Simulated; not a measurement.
According to PBE in a plane-wave PAW code, P₂Pd in the monoclinic phase (C2/c; P on 8f, Pd on 4c) relaxes to a = 6.939 Å, b = 5.892 Å, c = 5.912 Å, β = 121.7°. Pd has 4 nearest neighbours from 2.36 Å (square planar). Its formation energy from the elements is -0.47 eV/atom, with no fitted shifts.

It is gapped at this level: 0.35 eV (indirect).

The workflow started from a Materials Project entry (that database holds measured and hypothetical structures alike); the Crystallography Open Database copy checked does not list it. Whether it is the stable phase at ambient conditions was not checked. The cell was relaxed with PBE under the symmetry of its start; its stability against distortions is not shown here. No spin polarisation was allowed. The references are the lowest solids computed at this level, not always the standard phases. Spin–orbit coupling is left out wherever it is not named.

Potentials: the later of the program's two PAW sets.
